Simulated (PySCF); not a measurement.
# CrFO2+ (SMILES [O]=[Cr+](=[O])[F]): properties at several levels of theory

**Molecular properties.** Highest occupied level: -19.39 eV (M06-2X/def2-TZVPD, PySCF) [1]. Highest occupied level: -15.75 eV (PBE/def2-TZVPD, PySCF) [2]. Highest occupied level: -15.76 eV (PBE/def2-TZVPD, PySCF) [1]. Mean static polarisability: 28.1 bohr³ (M06-2X/def2-TZVPD, PySCF) [1]. Mean static polarisability: 28.6 bohr³ (PBE/def2-TZVPD, PySCF) [1]. Mean static polarisability: 29.0 bohr³ (PBE/def2-TZVPD, PySCF) [2]. Orbital gap: 7.67 eV (M06-2X/def2-TZVPD, PySCF) [1]. Orbital gap: 2.14 eV (PBE/def2-TZVPD, PySCF) [1]. Orbital gap: 2.05 eV (PBE/def2-TZVPD, PySCF) [2].

[1] gas phase, geometry PBE0-D3(BJ)/def2-SVP. [2] gas phase, geometry B3LYP-D3(BJ)/def2-SVP.

Levels differ between rows, so values are not all on one footing.
